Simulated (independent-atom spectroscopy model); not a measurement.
Model calculation of the angle-resolved photoelectron peak ratio of a uniform film on a substrate, with effective attenuation lengths from TPP-2M inelastic mean free paths (nominal band gaps) corrected for elastic scattering by the single-scattering albedo, Dirac-Hartree-Slater cross sections, magic-angle geometry in the dipole approximation. Angles are from the surface normal. Film SnO₂ (6.61 g/cm³) on Al₂O₃ (3.95 g/cm³), photon energy 5414.7 eV, peaks Sn 2p3/2 (film) and Al 1s (substrate).

Attenuation lengths: 2.09 nm for the film peak in the film, 4.80 nm for the substrate peak in the film and 6.94 nm in the substrate.

Question: The model is R = R∞·[1 − exp(−d/(L_f cos θ))]/exp(−d/(L_s cos θ)), with L_f and L_s the lengths of the film and substrate peaks in the film, and R∞ = 1.491 the ratio of the two bulk signals. How thick is the film?

```csv
emission angle (°),film/substrate ratio
0,96.6
10,103
20,126
30,184
```

Answer: d = 20 nm. At normal emission 1 − exp(−d/L_f) = 1.00 and exp(−d/L_s) = 0.0154, which gives R ≈ 96.6.
